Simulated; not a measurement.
BaTiO3 with Al replacing Ba, one structure, two calculations

Cell: a supercell of BaTiO3 (cubic perovskite type, Pm-3m) built from a refined structure from the COD, with the ions relaxed around the defect (PBE).

Space group Im-3m (No. 229); a = 8.0120 Å.

| site | Wyckoff | site symmetry | x | y | z |
| --- | --- | --- | --- | --- | --- |
| Al | 2a | m-3m | 0.5000 | 0.5000 | 0.5000 |
| Ba | 6b | 4/mm.m | 0.5000 | 0.5000 | 0.0000 |
| Ti | 8c | .-3m | 0.2500 | 0.2500 | 0.2500 |
| O | 24h | m.m2 | 0.5000 | 0.2557 | 0.2557 |

One atom of each set is listed; the run and its k-mesh use a cell of 20 atoms with edges of 6.94, 6.94, 6.94 Å.

First run. All values are calculated (DFT, PBE, plane waves and PAW, scalar-relativistic, 420 eV cutoff, Γ-centred 3×3×3 k-points, Fermi–Dirac smearing 0.01 eV, cell charge +1), not measured.

```tsv
site	V_zz (10²¹ V/m²)	η
Al	0.00	–
Ba	-6.66	0.00
Ti	-0.83	0.00
O	-2.98	0.20
```

Second run. The same atoms and settings, except that the functional is r2SCAN and the cutoff is 500 eV.

(1) Given the first result, estimate the second.

Results:

(1) 

| site | V_zz | η | change of V_zz |
| --- | --- | --- | --- |
| Al | 0.00 | – | 0.00 |
| Ba | -6.69 | 0.00 | -0.03 |
| Ti | -0.89 | 0.00 | -0.06 |
| O | -3.26 | 0.05 | -0.28 |

The largest change of V_zz is on O, from -2.98 to -3.26. In per cent, |V_zz| changes by 0 on Ba, +8 on Ti, +9 on O (all sites that start above 0.5).

The defect repeats with the cell of 20 atoms, so it feels its images: sites between two images don't show the values beside a lone defect, and zeros or small values of η there can come from the images' arrangement. O carries a gradient in the pure host already, so the values there aren't the defect's effect alone. The relaxation keeps the site symmetry m-3m of the start, so the impurity can't leave its site; a start off the site could end lower. This high-symmetry form of BaTiO3 is unstable when cold, to polar off-centring of Ti. The symmetry of the cell holds that distortion back, wholly or in part, and it would change the field gradients, the more the larger the distortion. A uniform background compensates the cell's charge. Without spin–orbit coupling (the program notes it for Ba) the gradients can shift by some per cent, and by up to a factor of two, as the program warns.
For the first run: With a gap of 0.2 eV on this mesh, small gradients can still move by 0.1 × 10²¹ V/m² or more as the k-mesh gets denser.
For the second run: With a gap of 0.6 eV on this mesh, small gradients can still move by 0.1 × 10²¹ V/m² or more as the k-mesh gets denser. The cell keeps the host's lattice, where the r2SCAN pressure is -5 GPa (in a charged cell this depends on the convention for the mean potential).

Timing: of two timed runs behind this (inputs of 20 atoms), the shorter needed 31 s of wall time and the longer 39 s, on one thread of Arm Neoverse V1. Launch command: `dft run input.yaml --threads 1 --pin off --max-ram 3072MiB --backend cpu --events-out ev --progress --plain --runs-dir out`. The machines were shared, so the times are rough. The program was a development build.
